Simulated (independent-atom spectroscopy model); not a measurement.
Calculated for a thin film: kinematic factor at the mean atomic weight, Rutherford cross section in the laboratory frame with L'Ecuyer screening, area = atoms × cross section. Energy loss, isotope splitting and nuclear resonances are left out, resolution is ideal, and atoms about as light as the ion give no peak. Conditions: 2.3 MeV ⁴He ions, scattering angle 150°.

Problem. Which composition gives this spectrum?

```
energy (keV)  relative intensity
         885                11.7
        1567                27.1
        1714                26.6
        2085               100.0
```

In this model the signal per atom, relative to the largest, is 0.0146 for the peak at 885, 0.0902 for the peak at 1567, 0.133 for the peak at 1714, 1.00 for the peak at 2085.

A. K₂Eu₂V₂O₇
B. K₂Eu₃V₄O₁₆
C. K₂Eu₂VO₉
D. K₃EuV₂O₈

Solution. D. Assignments: 885 O, 1567 K, 1714 V, 2085 Eu. Intensity over signal per atom gives O 11.7/0.0146 ≈ 800, K 27.1/0.0902 ≈ 300, V 26.6/0.133 ≈ 200, Eu 100.0/1.00 ≈ 100, in the ratio 8 : 3 : 2 : 1.
